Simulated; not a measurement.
Input file for the program:

Input:
```yaml
crystal:
  lattice:
    - [-2.1656314348, 2.1656314348, 7.1792866168]
    - [2.1656314348, -2.1656314348, 7.1792866168]
    - [2.1656314348, 2.1656314348, -7.1792866168]
  atoms:
    - { symbol: La, position: [0.8745007741, 0.3745007741, 0.5] }
    - { symbol: La, position: [0.1245007741, 0.1245007741, 0.0] }
    - { symbol: Ga, position: [0.2916945912, 0.7916945912, 0.5] }
    - { symbol: Ga, position: [0.5416945912, 0.5416945912, 0.0] }
    - { symbol: Si, position: [0.7087946347, 0.7087946347, 0.0] }
    - { symbol: Si, position: [0.4587946347, 0.9587946347, 0.5] }
kpoints:
  mp_grid: { grid: [13, 13, 13] }
hamiltonian:
  xc: r2scan
  pseudopotentials: { kind: paw }
scf:
  occupations: { method: gaussian, width: 0.05 }
relax:
  f_tol: 0.01
  max_steps: 60
  cell: { stress_tol: 0.008 }
output: { eigenvalues: true }
```

Output (shortened):

```
basis.fft_grid_basis auto: the FFT boxes are laid along the combinations [[1, 0, 1], [0, 1, 1], [0, 0, 1]] of the cell's own vectors, 4.331, 4.331 and 7.805 Å …
Pseudopotential: La, paw, valence charge 11
Pseudopotential: Ga, paw, valence charge 13
Pseudopotential: Si, paw, valence charge 4
Functional definition: r2SCAN
Crystal: 6 atoms, lattice volume = 134.682 Å³
Basis set: ecut = 500 eV, 3395 PW (Γ), FFT grids on a1+a3, a2+a3, a3, exchange–correlation on 128×128×240 points (64 copies of the dense FFT grid, shifted against one another)
Bands: 34, of which v1, the nominal top of the filled ones, is band 28 counted from 1 (27 counted from 0)
Symmetry: 8 space group operations
Space group: I41md (ITA 109), of the structure as read, at distance tolerance 5.1e-5 Å
k-points: 196 of 2197 (time reversal used)
SCF iter   1: F=—  HF=-21392.756471 eV  |F-HF|=—  |Δ(HF+E_count)|=         —  Δρ=8.72e-3  dr2=1.20e-1  dr2_τ=1.94e-2  ethr=1.77e-3  ⟨swp⟩=6.6  Hψ=32953  notcnv=0
preconditioner: auto → Kerker (q_TF=auto, 2.357 Å⁻¹)
SCF iter   2: F=—  HF=-21392.892393 eV  |F-HF|=—  |Δ(HF+E_count)|=   1.36e-1  Δρ=4.40e-3  dr2=4.14e-2  dr2_τ=6.13e-4  ethr=2.14e-4  ⟨swp⟩=3.9  Hψ=15794  notcnv=0  defer=298
SCF iter   3: F=—  HF=-21392.886407 eV  |F-HF|=—  |Δ(HF+E_count)|=   5.99e-3  Δρ=2.35e-3  dr2=1.09e-2  dr2_τ=1.70e-4  ethr=7.40e-5  ⟨swp⟩=3.5  Hψ=12128  notcnv=0  defer=298
SCF iter   4: F=—  HF=-21392.885142 eV  |F-HF|=—  |Δ(HF+E_count)|=   1.26e-3  Δρ=6.40e-4  dr2=6.34e-4  dr2_τ=1.71e-5  ethr=1.95e-5  ⟨swp⟩=3.0  Hψ=12966  notcnv=0  defer=298
SCF iter   5: F=—  HF=-21392.885341 eV  |F-HF|=—  |Δ(HF+E_count)|=   1.99e-4  Δρ=2.48e-4  dr2=1.54e-4  dr2_τ=1.95e-6  ethr=1.13e-6  ⟨swp⟩=2.4  Hψ=12042  notcnv=0  defer=298
SCF iter   6: F=—  HF=-21392.885377 eV  |F-HF|=—  |Δ(HF+E_count)|=   3.55e-5  Δρ=6.63e-5  dr2=8.75e-6  dr2_τ=4.73e-8  ethr=2.75e-7  ⟨swp⟩=2.9  Hψ=11817  notcnv=0  defer=298
SCF iter   7: F=—  HF=-21392.885381 eV  |F-HF|=—  |Δ(HF+E_count)|=   3.98e-6  Δρ=1.62e-5  dr2=4.87e-7  dr2_τ=2.92e-9  ethr=1.56e-8  ⟨swp⟩=2.4  Hψ=9878  notcnv=0  defer=298
SCF iter   8: F=-21392.885381 eV  HF=-21392.885381 eV  |F-HF|=1.10e-8  |Δ(HF+E_count)|=   3.15e-7  Δρ=4.03e-6  dr2=3.65e-8  dr2_τ=1.66e-10  ethr=1.79e-10  ⟨swp⟩=15.0  Hψ=35294  notcnv=0
SCF 1 converged in 8 iterations: F = -21392.885381 eV  dr2 = 3.65e-8
relax step   1: F+E_penalty+E_count = -21392.88538121 eV  Δ(F+E_penalty+E_count) = +0.000e0 eV  max|allowed force component| = 1.006e-2 eV/Å  Δτ_max = 0.0000 Å  P = -0.034 GPa  Ω = 134.682 Å³  (8 SCF iters, dr2 threshold 1.00e-7 eV, accepted)
Crystal: 6 atoms, lattice volume = 134.599 Å³
iter 1 solved again at ethr=2.65e-8 eV; its pass at ethr=3.10e-3 eV (dr2=1.49e-5 eV) is discarded
SCF iter   1: F=—  HF=-21392.885355 eV  |F-HF|=—  |Δ(HF+E_count)|=         —  Δρ=8.91e-5  dr2=1.41e-5  dr2_τ=2.09e-5  ethr=2.65e-8  ⟨swp⟩=2.9  Hψ=43996  notcnv=0
preconditioner: auto → Kerker (q_TF=auto, 2.357 Å⁻¹)
SCF iter   2: F=—  HF=-21392.885423 eV  |F-HF|=—  |Δ(HF+E_count)|=   6.82e-5  Δρ=5.12e-5  dr2=4.33e-6  dr2_τ=5.86e-8  ethr=2.53e-8  ⟨swp⟩=2.0  Hψ=12162  notcnv=0
SCF iter   3: F=—  HF=-21392.885421 eV  |F-HF|=—  |Δ(HF+E_count)|=   1.65e-6  Δρ=1.45e-5  dr2=5.34e-7  dr2_τ=6.76e-9  ethr=7.74e-9  ⟨swp⟩=2.2  Hψ=9028  notcnv=0
SCF iter   4: F=—  HF=-21392.885421 eV  |F-HF|=—  |Δ(HF+E_count)|=   4.09e-8  Δρ=7.10e-6  dr2=9.73e-8  dr2_τ=1.70e-9  ethr=9.54e-10  ⟨swp⟩=2.0  Hψ=10595  notcnv=0
SCF iter   5: F=—  HF=-21392.885421 eV  |F-HF|=—  |Δ(HF+E_count)|=   3.02e-9  Δρ=4.57e-6  dr2=4.03e-8  dr2_τ=6.67e-10  ethr=1.74e-10  ⟨swp⟩=2.4  Hψ=10552  notcnv=0
SCF iter   6: F=-21392.885421 eV  HF=-21392.885421 eV  |F-HF|=6.11e-10  |Δ(HF+E_count)|=   1.41e-8  Δρ=8.10e-7  dr2=7.62e-10  dr2_τ=1.56e-11  ethr=1.13e-11  ⟨swp⟩=3.1  Hψ=30291  notcnv=0
SCF 2 converged in 6 iterations: F = -21392.885421 eV  dr2 = 7.62e-10
relax step   2: F+E_penalty+E_count = -21392.88542134 eV  Δ(F+E_penalty+E_count) = -4.013e-5 eV  max|allowed force component| = 4.890e-3 eV/Å  Δτ_max = 0.0013 Å  P = +0.008 GPa  Ω = 134.599 Å³  energy of the carried Pulay correction = +2.083e-5 eV  (6 SCF …
Crystal: 6 atoms, lattice volume = 134.609 Å³
iter 1 solved again at ethr=2.77e-9 eV; its pass at ethr=3.10e-3 eV (dr2=1.55e-6 eV) is discarded
SCF iter   1: F=—  HF=-21392.885416 eV  |F-HF|=—  |Δ(HF+E_count)|=         —  Δρ=2.97e-5  dr2=1.61e-6  dr2_τ=2.05e-6  ethr=2.77e-9  ⟨swp⟩=3.0  Hψ=40087  notcnv=0
preconditioner: auto → Kerker (q_TF=auto, 2.357 Å⁻¹)
SCF iter   2: F=—  HF=-21392.885423 eV  |F-HF|=—  |Δ(HF+E_count)|=   7.05e-6  Δρ=1.65e-5  dr2=5.27e-7  dr2_τ=6.53e-9  ethr=2.77e-9  ⟨swp⟩=2.0  Hψ=12161  notcnv=0
SCF iter   3: F=—  HF=-21392.885423 eV  |F-HF|=—  |Δ(HF+E_count)|=   9.96e-8  Δρ=3.94e-6  dr2=4.63e-8  dr2_τ=9.96e-10  ethr=9.41e-10  ⟨swp⟩=2.0  Hψ=8518  notcnv=0
SCF iter   4: F=—  HF=-21392.885423 eV  |F-HF|=—  |Δ(HF+E_count)|=   3.67e-9  Δρ=2.09e-6  dr2=1.01e-8  dr2_τ=1.78e-10  ethr=8.27e-11  ⟨swp⟩=2.0  Hψ=8569  notcnv=0
SCF iter   5: F=-21392.885423 eV  HF=-21392.885423 eV  |F-HF|=2.91e-11  |Δ(HF+E_count)|=   3.45e-9  Δρ=5.89e-7  dr2=5.78e-10  dr2_τ=1.05e-11  ethr=1.92e-12  ⟨swp⟩=3.4  Hψ=30312  notcnv=0
SCF 3 converged in 5 iterations: F = -21392.885423 eV  dr2 = 5.78e-10
relax step   3: F+E_penalty+E_count = -21392.88542297 eV  Δ(F+E_penalty+E_count) = -1.626e-6 eV  max|allowed force component| = 8.529e-4 eV/Å  Δτ_max = 0.0005 Å  P = +0.002 GPa  Ω = 134.609 Å³  energy of the carried Pulay correction = +1.839e-5 eV  (5 SCF …
Crystal: 6 atoms, lattice volume = 134.609 Å³
iter 1 solved again at ethr=1.80e-7 eV; its pass at ethr=3.10e-3 eV (dr2=1.01e-4 eV) is discarded
SCF iter   1: F=—  HF=-21392.885404 eV  |F-HF|=—  |Δ(HF+E_count)|=         —  Δρ=1.10e-6  dr2=8.51e-10  dr2_τ=4.13e-10  ethr=1.80e-7  ⟨swp⟩=3.2  Hψ=52461  notcnv=0
preconditioner: auto → Kerker (q_TF=auto, 2.357 Å⁻¹)
SCF iter   2: F=—  HF=-21392.885402 eV  |F-HF|=—  |Δ(HF+E_count)|=   1.43e-6  Δρ=7.61e-7  dr2=5.31e-10  dr2_τ=3.02e-11  ethr=1.52e-12  ⟨swp⟩=3.8  Hψ=20137  notcnv=0
SCF iter   3: F=—  HF=-21392.885402 eV  |F-HF|=—  |Δ(HF+E_count)|=  2.55e-10  Δρ=2.36e-7  dr2=7.87e-11  dr2_τ=5.36e-12  ethr=1.00e-12  ⟨swp⟩=2.0  Hψ=10591  notcnv=0
SCF iter   4: F=—  HF=-21392.885402 eV  |F-HF|=—  |Δ(HF+E_count)|=  4.37e-11  Δρ=1.14e-7  dr2=2.04e-11  dr2_τ=1.45e-12  ethr=1.00e-12  ⟨swp⟩=2.0  Hψ=8624  notcnv=0
SCF iter   5: F=—  HF=-21392.885402 eV  |F-HF|=—  |Δ(HF+E_count)|=    0.00e0  Δρ=7.08e-8  dr2=7.30e-12  dr2_τ=2.52e-13  ethr=1.00e-12  ⟨swp⟩=1.0  Hψ=6664  notcnv=0
SCF iter   6: F=-21392.885402 eV  HF=-21392.885402 eV  |F-HF|=7.28e-12  |Δ(HF+E_count)|=    0.00e0  Δρ=1.17e-8  dr2=9.42e-14  dr2_τ=1.04e-14  ethr=1.00e-12  ⟨swp⟩=6.8  Hψ=33704  notcnv=0
SCF 4 converged in 6 iterations: F = -21392.885402 eV  dr2 = 9.42e-14
relax step   4: F+E_penalty+E_count = -21392.88540232 eV  Δ(F+E_penalty+E_count) = +2.064e-5 eV  max|allowed force component| = 8.524e-4 eV/Å  Δτ_max = 0.0000 Å  P = +0.002 GPa  Ω = 134.609 Å³  stress off target by 2.42e-3 GPa  SCF on the basis re-selected at …
basis re-selected at this cell: Δ(F+E_penalty+E_count) = +2.064e-5 eV, ΔP =  0.000 GPa vs the last step
the relaxation is at rest under the 8 symmetry operations that the run kept from its start: a minimum is not shown …
SCF converged after 6 iterations
Stability not checked: this state was not tested for a lower state beside it, because too few of the mixer's solves of this state at the end of the SCF gave a …
Free energy (F): -21392.885402 eV
Harris-Foulkes:  -21392.885402 eV  (|F-HF|=7.28e-12)
Internal energy: -21392.883101 eV  (E = F + TS)
E sigma→0 (E₀):  -21392.884252 eV
Entropy (-TS):   -0.002301 eV (-0.384 meV/atom)
Fermi energy:    11.083044 eV
--- Per-component energies (eV) ---
  E_band       = -115.359716
  E_kinetic    = 697.479300
  E_local      = -4793.318891  (includes V_loc(G=0)·N_el)
  E_nonlocal   = 1084.831106
  E_hartree    = 2191.561560
  E_xc         = -495.233159
  E_vxc        = -543.622202  (∫ρ·V_xc dr)
  E_paw        = -15915.864430  (= ΣΔE_a)
  E_vpaw       = -970.443017  (= ΣTr[D̂ρ^β])
  E_aug_tail   = -0.000077  (compensation charges beyond the density's cutoff)
  E_vtau       = 26.590939  (kinetic-family band-sum trace: ∫τ·v_τ [+ j·A + Jᵃ·Aᵃ] dr)
  E_ewald      = -4161.016529
  E_core_change = -1.321981  (= ΣΔE_core)
  E_smearing   = -0.002301  (= −TS)
  E_closure    =  0.000000  (closes the sum)
  Σ components = -21392.885402   (vs F -21392.885402, Δ=0.00e0)
  [band-id]    e_kinetic+e_local+e_nonlocal+2·e_hartree+e_vxc+e_vpaw+e_augmentation_tail+e_vtau = -115.359721   (vs E_band -115.359716, Δ=-4.82e-6)
--- Forces (eV/Å), atoms counted from 1 ---
  atom   1  La     0.00000000     0.00000000     0.00011794
  atom   2  La     0.00000000     0.00000000     0.00011794
  atom   3  Ga     0.00000000     0.00000000    -0.00085268
  atom   4  Ga     0.00000000     0.00000000    -0.00085268
  atom   5  Si     0.00000000     0.00000000     0.00073375
  atom   6  Si     0.00000000     0.00000000     0.00073375
  max |Σ_I F_I| component: 1.97e-6 eV/Å
--- Stress (GPa, compression-positive) ---
        0.001132       0.000000       0.000000
        0.000000       0.001132       0.000000
        0.000000       0.000000       0.002423
  P = ⅓ Tr σ = 0.0016 GPa (0.016 kbar)
--- Band table (eV; the first three rows and the last of 196) ---
  k-point 0: bands = ["-22.7191", "-22.6782", "-6.3753", "-5.9943", "-5.9943", "-5.9675", "-5.9675", "-5.8470", "-4.4379", "-4.4055", "-4.3894", "-4.3894", "-4.3563", "-4.3269", "-4.3187", "-4.3143", "-4.2956", "-4.2956", "0.1547", "2.7009", "3.5933", …
  k-point 1: bands = ["-22.7167", "-22.6772", "-6.3598", "-6.0147", "-6.0121", "-5.9975", "-5.9811", "-5.8443", "-4.4378", "-4.4069", "-4.3929", "-4.3893", "-4.3532", "-4.3274", "-4.3188", "-4.3115", "-4.2936", "-4.2934", "0.2747", "2.7099", "3.6562", …
  k-point 2: bands = ["-22.7102", "-22.6745", "-6.3183", "-6.0746", "-6.0609", "-6.0576", "-6.0172", "-5.8434", "-4.4373", "-4.4110", "-4.3998", "-4.3887", "-4.3452", "-4.3285", "-4.3139", "-4.3062", "-4.2923", "-4.2891", "0.5952", "2.7348", "3.7701", …
  k-point 195: bands = ["-22.6981", "-22.6976", "-6.1397", "-6.1238", "-6.0296", "-6.0217", "-5.9519", "-5.9376", "-4.4271", "-4.4251", "-4.3890", "-4.3879", "-4.3377", "-4.3372", "-4.3174", "-4.3142", "-4.2974", "-4.2943", "1.0427", "1.0582", "6.0471", …
--- Relaxed structure (3 steps of the walk, 3 accepted, 1 SCFs on fresh bases) ---
  F+E_penalty+E_count = -21392.88540232 eV   max|allowed force component| = 8.524e-4 eV/Å   (the final SCF, on the basis selected at the relaxed cell)
  cell:  # Å, volume = 134.6088 Å³
    - [-2.1649228432217242, 2.1649228432217242, 7.18007125617918]
    - [2.1649228432217242, -2.1649228432217242, 7.18007125617918]
    - [2.1649228432217242, 2.1649228432217242, -7.18007125617918]
  atoms:
    - { symbol: La, position: [0.8745562905738367, 0.37455629057383666, 0.5] }
    - { symbol: La, position: [0.12455629057383653, 0.12455629057383653, 0.0] }
    - { symbol: Ga, position: [0.2916507385234382, 0.7916507385234381, 0.5] }
    - { symbol: Ga, position: [0.541650738523438, 0.541650738523438, 0.0] }
    - { symbol: Si, position: [0.7087829709027254, 0.7087829709027254, 0.0] }
    - { symbol: Si, position: [0.45878297090272535, 0.9587829709027254, 0.49999999999999994] }
```

Cost: about 10 core-minutes (a rough figure) on shared cores.

Space group I4_1md. The first step of the workflow began from a Materials Project structure, measured or hypothetical; the Crystallography Open Database copy checked does not list it. With Ga and Si taken as one species the cell has the higher symmetry I4_1/amd, so it may be an ordered model of a mixed-site phase. Whether it is the stable phase at ambient conditions was not checked. Symmetry was held in the r²SCAN relaxation; whether a distortion lowers the energy is not shown. Spin–orbit coupling is left out wherever it is not named.

Potentials: the later of the program's two PAW sets.

The program is a plane-wave DFT code.
